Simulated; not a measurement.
The relaxed structure here is a generated cell of Ru: the first start was made by placing the elements on the sites of a structure type, and the end was not matched to a known phase here, so it may be hypothetical. Known forms of Ru include space group No. 194.

The end point of a relaxation of Ru. Space group P4₃2₁2 (No. 96). These are PBEsol (plane waves to 420 eV, PAW, scalar-relativistic) values and carry that method's errors.

Space group P4₃2₁2 (No. 96); a = 4.7165 Å, b = 4.7165 Å, c = 7.6733 Å, α = 90.00°, β = 90.00°, γ = 90.00°

| atom | site | symmetry | x | y | z |
|---|---|---|---|---|---|
| Ru | 4a | ..2 | 0.1402 | 0.1402 | 0.5000 |
| Ru | 8b | 1 | 0.2614 | 0.1387 | 0.1586 |

| Property | Result |
|---|---|
| Volume per atom | 14.22 Å³ |
| Density | 11.80 g/cm³ |
| Band gap | no gap (metallic) |
| Density of states at the Fermi level | about 1.0 states/eV/atom (0.05 eV Fermi–Dirac broadening, 8×8×5 k-mesh) |
| Shortest distances | Ru–Ru 2.50 Å |
| k-mesh | 8×8×5 |

Band energies at high-symmetry points (eV from the Fermi level; labels of this space group; no spin-orbit coupling), from −5 eV up to 2.4 eV:

| point | energies |
|---|---|
| Γ | -4.90 -4.79 -4.79 -4.36 -4.36 -4.35 -4.29 -4.01 -4.01 -3.80 -3.80 -3.72 -3.61 -3.35 -3.14 -3.04 -3.04 -3.02 -2.93 -2.77 -2.56 -2.15 -2.10 -1.99 -1.97 -1.97 -1.89 -1.89 -1.72 -1.45 -1.43 -1.43 -1.35 -0.88 -0.79 -0.79 -0.75 -0.37 -0.37 -0.21 0.11 0.11 0.13 0.58 0.58 0.68 0.69 0.95 1.00 1.00 1.17 1.31 1.37 1.49 1.70 1.70 |
| X | -4.78 -4.78 -4.70 -4.70 -4.40 -4.40 -3.94 -3.94 -3.74 -3.74 -3.42 -3.42 -3.15 -3.15 -3.08 -3.08 -2.64 -2.64 -2.32 -2.32 -2.07 -2.07 -2.01 -2.01 -1.64 -1.64 -1.45 -1.45 -1.28 -1.28 -1.03 -1.03 -0.57 -0.57 -0.43 -0.43 -0.35 -0.35 0.29 0.29 0.43 0.43 0.62 0.62 1.13 1.13 1.32 1.32 1.47 1.47 1.87 1.87 1.92 1.92 |
| M | -4.99 -4.99 -4.89 -4.89 -4.55 -4.55 -4.41 -4.41 -4.30 -4.30 -3.76 -3.76 -3.72 -3.72 -3.24 -3.24 -3.06 -3.06 -2.90 -2.90 -2.83 -2.83 -2.45 -2.45 -2.03 -2.03 -1.72 -1.72 -0.94 -0.94 -0.91 -0.91 -0.59 -0.59 -0.23 -0.23 -0.13 -0.13 0.18 0.18 0.28 0.28 0.62 0.62 0.78 0.78 1.12 1.12 1.25 1.25 1.50 1.50 1.95 1.95 |
| Z | -4.83 -4.83 -4.64 -4.64 -4.57 -4.57 -3.90 -3.90 -3.90 -3.90 -3.71 -3.71 -3.33 -3.33 -3.10 -3.10 -2.77 -2.77 -2.76 -2.76 -2.53 -2.53 -2.13 -2.13 -1.95 -1.95 -1.85 -1.85 -1.66 -1.66 -1.47 -1.47 -1.33 -1.33 -1.13 -1.13 -0.83 -0.83 -0.34 -0.34 -0.02 -0.02 0.42 0.42 0.65 0.65 0.78 0.78 1.05 1.05 1.09 1.09 1.90 1.90 |
| R | -4.86 -4.86 -4.58 -4.58 -4.34 -4.34 -3.96 -3.96 -3.84 -3.84 -3.47 -3.47 -3.28 -3.28 -3.07 -3.07 -2.80 -2.80 -2.73 -2.73 -2.15 -2.15 -1.80 -1.80 -1.70 -1.70 -1.40 -1.40 -1.37 -1.37 -1.17 -1.17 -0.96 -0.96 -0.36 -0.36 0.01 0.01 0.32 0.32 0.49 0.49 0.60 0.60 1.04 1.04 1.46 1.46 1.60 1.60 1.87 1.87 1.91 1.91 |
| A | -4.98 -4.98 -4.98 -4.98 -4.56 -4.56 -4.56 -4.56 -4.00 -4.00 -4.00 -4.00 -3.57 -3.57 -3.57 -3.57 -2.92 -2.92 -2.92 -2.92 -2.45 -2.45 -2.45 -2.45 -1.90 -1.90 -1.90 -1.90 -1.48 -1.48 -1.48 -1.48 -0.52 -0.52 -0.52 -0.52 0.19 0.19 0.19 0.19 0.39 0.39 0.39 0.39 1.20 1.20 1.20 1.20 1.71 1.71 1.71 1.71 2.00 2.00 2.00 2.00 |

No spin polarisation in the result.

The run could not lose the symmetry of its start: the end is stationary, and may be a saddle point rather than a minimum.
